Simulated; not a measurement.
Here is the system:

HgSe (zinc blende)

```yaml
crystal:
  lattice:
    - [0.00000, 3.06660, 3.06660]
    - [3.06660, 0.00000, 3.06660]
    - [3.06660, 3.06660, 0.00000]
  atoms:
    - { symbol: Se, position: [0.25000, 0.25000, 0.25000] }
    - { symbol: Hg, position: [0.00000, 0.00000, 0.00000] }
```

In each cell atom 2 (Hg, nearest neighbour Se at 2.656 Å; its periodic images, 4.3 Å or more away, move with it) moves by s·(0.577, 0.577, 0.577) (along Cartesian [111]), the rest being held.

All values below come from PBEsol (plane waves to 420 eV, PAW, scalar-relativistic). k mesh 8×8×8 (Γ-centred), Fermi-Dirac smearing 0.05 eV. The energy includes the smearing's −TS. With partly filled bands, energies and forces of such displacements shift with the k mesh and the smearing. At this level the bands of HgSe touch or barely overlap. HgSe was relaxed with its symmetry unable to fall. Spin-orbit coupling is left out, though Hg is heavy. The PAW data are the program's earlier set. ΔE is measured from the undisplaced structure.

The scan covers s from -0.270 to 0.270 Å in 11 points.

Task: Is the energy the same for displacements of ±0.270 Å, and if not, which side lies higher?

Result: Not even: the positive side lies higher at ±0.270 Å. With its periodic images moving along, the atom's site symmetry in this cell is -43m.

Task: What is the energy change at s = 0.270 Å?

Result: 196 meV/cell.

Task: What force acts on the atom along the line at s = -0.270 Å?

Result: 0.484 eV/Å.

Task: What is the force constant k = d²E/ds² of this move at s = 0?

Result: 3.21 eV/Å².

Task: With two atoms in the cell this is the zone-centre optical mode. What wavenumber follows?

Result: 124 cm⁻¹.

(A displaced cell: forces are minus the slopes of the energy, force constants its curvatures, and phonons follow from these.)
